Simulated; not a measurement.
MoSe$_{2}$ in space group P6_3/mmc (No. 194; Mo on 2c, Se on 4f) at seven volumes, plane-wave PAW r²SCAN+D4, shape and atoms relaxed at each. One row is withheld. The shape doesn't follow a smooth trend under tension: a is 3.308 Å at 20.796 Å³/atom, 3.335 Å at 21.419 and still 3.335 Å at 22.043. The shapes at the three stretched volumes are probably not fully relaxed, so their pressures and gaps, the withheld ones among them, are rough, and so are the fits' constants.

```csv
V (Å³/atom),P (GPa),gap on the k-mesh (eV)
18.924,5.54,0.74
19.548,3.10,0.85
20.172,1.27,0.95
20.796,0.00,1.06
21.419,-0.65,1.11
22.043,?,?
22.667,-1.44,1.33
```

Task: Fit the shown pressures and predict the withheld one.

Result: P = (3/2)B₀(x^(7/2) − x^(5/2))[1 + (3/4)(B′ − 4)(x − 1)] with x = (V₀/V)^(2/3). Least squares on the six rows gives V₀ = 20.838 Å³/atom, B₀ = 32.4 GPa, B′ = 13.38. At V = 22.043, x = 0.9632 and P = -1.21 GPa. The run itself gave -1.24 GPa.

Task: Do the same for the gap.

Result: A parabola in y = ln(V/V₀) gives E_g = 1.05 + (3.2)y + (1)y² eV; at y = 0.0562 that is 1.23 eV. The run gave 1.24 eV.

The cell was relaxed with r²SCAN+D4 under the symmetry of its start; of distortions, only those at the zone centre were tested. The run is not spin-polarised. Scalar-relativistic: spin–orbit coupling is off unless named, which matters more the heavier the elements.

Potentials: the later of the program's two PAW sets.
